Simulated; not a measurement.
hypothetical SnSe2 (rutile)

```xyz
6
Lattice="6.4817 0.0000 0.0000 0.0000 6.4817 0.0000 0.0000 0.0000 3.9726" Properties=species:S:1:pos:R:3 pbc="T T T"
Sn     0.0000     0.0000     0.0000
Sn     3.2408     3.2408     1.9863
Se     1.9891     1.9891     0.0000
Se     5.2299     1.2517     1.9863
Se     1.2517     5.2299     1.9863
Se     4.4926     4.4926     0.0000
```

Equation-of-state scan: isotropic scaling of the cell above, V₀ being its volume. The atoms relax within the cell's symmetry.

Computed with r2SCAN (plane waves to 500 eV, PAW, scalar-relativistic). k mesh 7×7×12 (Γ-centred), Fermi-Dirac smearing 0.05 eV. Energies are smeared free energies. Stress and pressure are positive under compression. With the shape held, the modulus is that of even scaling; a crystal free to change shape is softer. At this level the bands of SnSe2 touch or barely overlap. SnSe2 was placed on the rutile prototype; in this space group it isn't among the measured cells at hand, so it is a hypothetical phase, unless it forms under other conditions; the measured ambient cells at hand have space group No. 164. SnSe2 was relaxed with its symmetry unable to fall. ΔE is measured from the relaxed starting cell. The last digit holds for this mesh only.

```
V (Å³/atom)  ΔE (meV/atom)
-----------  -------------
23.366               171.3
24.108            withheld
24.849                67.4
25.591                35.8
26.333                15.0
27.074                 3.6
27.816                 0.0
28.558                 3.1
29.300                12.0
30.042                25.6
30.783                43.4
31.525                64.5
32.267                88.5
```

Task: Fit a third-order Birch-Murnaghan form (E₀, V₀, B₀, B₀′ free) to the given rows and predict ΔE at V = 24.108.

Result: Least squares on the 12 given rows: ΔE = E₀ + (9V₀B₀/16)·y²·[2 + (B₀′ − 4)y], y = (V₀/V)^(2/3) − 1, with V₀ = 27.822 Å³/atom, B₀ = 53.95 GPa (160.2 GPa = 1 eV/Å³; the term in eV is multiplied by 1000), B₀′ = 5.09, E₀ = 0.06 meV/atom; root-mean-square residual 0.06 meV/atom. At 24.108 the fit gives 111.7 meV/atom; the calculation gives 111.8 meV/atom, so the interpolation is off by -0.1 (-0.1 %). For the pressure the fit gives 11.1 GPa against the computed 11.1 GPa.

(A scan under strain: stresses follow from slopes of the energy per volume, elastic moduli from its curvatures.)
